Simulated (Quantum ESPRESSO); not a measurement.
```yaml
crystal:
  lattice:
    - [2.24710, 1.29736, 7.33500]
    - [-2.24710, 1.29736, 7.33500]
    - [0.00000, -2.59473, 7.33500]
  atoms:
    - { symbol: Te, position: [0.50000, 0.50000, 0.50000] }
    - { symbol: Pb, position: [0.74470, 0.74470, 0.74470] }
    - { symbol: Pb, position: [0.25530, 0.25530, 0.25530] }
    - { symbol: Se, position: [0.00000, 0.00000, 0.00000] }
```
Geometry: a computed entry of the Materials Project; it was not checked against measured cells. It is TePb2Se in R-3m; whether this form has been observed was not checked. Stability against distortions was not tested.

A lattice sum over point charges, one formal value an element (Te -2, Pb +2, Se -2), with no Sternheimer factor, costs far less than a self-consistent run. Taken along the main axis of each site's self-consistent tensor, it gives:

```tsv
site	V along that axis, point charges (a.u.)
Te (atom 1)	0.005
Pb (atoms 2, 3)	0.000
Se (atom 4)	-0.006
```

Problem. How do the values of a PBE PAW density (pw.x of a modified build of Quantum ESPRESSO, JTH datasets) with the all-electron reconstruction of Petrilli and co-workers compare?

Solution. 
```
site  Vzz, PAW (a.u.)  PAW over point charges
----  ---------------  ----------------------
Te              0.407                      74
Pb             -0.052                       –
Se             -0.281                      45
```
  Cores are frozen. Te, Pb, Se had no test against all-electron runs. Spin–orbit coupling is left out, a limit on Te, Pb.
